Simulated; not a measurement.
This cell of hypothetical Bi$_{2}$Te$_{3}$ (space group P-3m1) is off equilibrium:

```yaml
crystal:
  lattice:
    - [8.86885, 0.00000, 0.00000]
    - [-2.21721, 3.84032, 0.00000]
    - [0.00000, 0.00000, 11.14707]
  atoms:
    - { symbol: Bi, position: [0.16667, 0.66336, 0.18492] }
    - { symbol: Bi, position: [0.66667, 0.66997, 0.18492] }
    - { symbol: Bi, position: [0.33333, 0.33664, 0.81508] }
    - { symbol: Bi, position: [0.83333, 0.33003, 0.81508] }
    - { symbol: Te, position: [0.00000, 0.97745, 0.00000] }
    - { symbol: Te, position: [0.50000, 0.02255, 0.00000] }
    - { symbol: Te, position: [0.16667, 0.64901, 0.66068] }
    - { symbol: Te, position: [0.66667, 0.68432, 0.66068] }
    - { symbol: Te, position: [0.33333, 0.35099, 0.33932] }
    - { symbol: Te, position: [0.83333, 0.31568, 0.33932] }
```

Level of theory: PBE (plane waves to 420 eV, PAW, scalar-relativistic). k mesh 9×9×3 (Γ-centred), Fermi-Dirac smearing 0.05 eV. Stress and pressure are positive under compression. Bi2Te3 was placed on the given prototype; in this space group it isn't among the measured cells at hand, so it is a hypothetical phase, unless it forms under other conditions; the measured ambient cells at hand have space group No. 166. Bi2Te3 was relaxed with its symmetry unable to fall. Spin-orbit coupling is left out, though Bi and Te are heavy.

Task: Predict the force on every atom, in eV/Å.

Result: 
```csv
atom,Fx,Fy,Fz
Bi1,-0.062,0.083,-0.011
Bi2,0.041,-0.096,-0.011
Bi3,0.062,-0.083,0.011
Bi4,-0.041,0.096,0.011
Te5,-0.214,0.370,0.000
Te6,0.214,-0.370,0.000
Te7,-0.194,0.275,-0.028
Te8,0.141,-0.305,-0.028
Te9,0.194,-0.275,0.028
Te10,-0.141,0.305,0.028
```

(For displaced atoms, the force is minus the slope of the energy, and its curvature is a force constant, which sets phonon frequencies.)
